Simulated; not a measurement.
Data:

Starting cell, Cu3N (ReO3 type, space group Pm-3m):

```xyz
4
Lattice="3.8269 0.0000 0.0000 0.0000 3.8269 0.0000 0.0000 0.0000 3.8269" Properties=species:S:1:pos:R:3 pbc="T T T"
N      0.0000     0.0000     0.0000
Cu     1.9134     0.0000     0.0000
Cu     0.0000     0.0000     1.9134
Cu     0.0000     1.9134     0.0000
```

In this cell atom 2 (Cu, nearest neighbour N at 1.913 Å; its periodic images, 3.8 Å or more away, move with it) is moved by s towards the nearest neighbour, unit vector (-1.000, 0.000, 0.000); all other atoms and the cell stay fixed.

Level of theory: PBE (plane waves to 420 eV, PAW, scalar-relativistic). k mesh 7×7×7 (Γ-centred), Fermi-Dirac smearing 0.05 eV. Energies are smeared free energies. Cu3N is run without spin polarisation. Cu3N was relaxed with its symmetry unable to fall. The zero of ΔE is the undisplaced structure.

The scan covers s from -0.380 to 0.380 Å in 11 points.

Task: Is the energy the same for equal positive and negative displacements?

Result: Even: the same for both signs. With its periodic images moving along, the atom's site symmetry in this cell is 4/mmm.

Task: What force acts on the atom along the line at s = -0.380 Å?

Result: 12.8 eV/Å.

Task: What is the energy change at s = 0.380 Å?

Result: 1891 meV/cell.

Task: What is the force constant k = d²E/ds² of this move at s = 0?

Result: 19.4 eV/Å².

(For displaced atoms, the force is minus the slope of the energy, and its curvature is a force constant, which sets phonon frequencies.)
